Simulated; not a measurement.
**Question.** GaAs (wurtzite, P6_3mc) is relaxed with the unnamed program at the LDA level (PAW). What lattice parameters of the conventional cell result?

**Answer.** a = 3.948 Å, c = 6.510 Å.

**Question.** Give the free coordinates with the occupied sites.

**Answer.** In one choice of origin and axes:

```
atom  site  symmetry       x       y       z
----  ----  --------  ------  ------  ------
Ga      2b       3m.  0.3333  0.6667  0.0001
As      2b       3m.  0.3333  0.6667  0.3739
```

**Question.** Is it a metal or does it have a gap at this level?

**Answer.** A gap of 0.50 eV, direct.

The first step of the workflow began from a Materials Project structure, measured or hypothetical; the Crystallography Open Database copy checked does not list it. It is not the phase usual at ambient conditions (space group No. 216). The LDA relaxation kept the symmetry of its start; whether a distortion lowers the energy is not shown. Scalar-relativistic: spin–orbit coupling is off unless named, which matters more the heavier the elements.

Potentials: the earlier of the program's two PAW sets. The files were generated under PBE; for other functionals the program regenerates the frozen cores, and for LDA and PBEsol the local potential too.
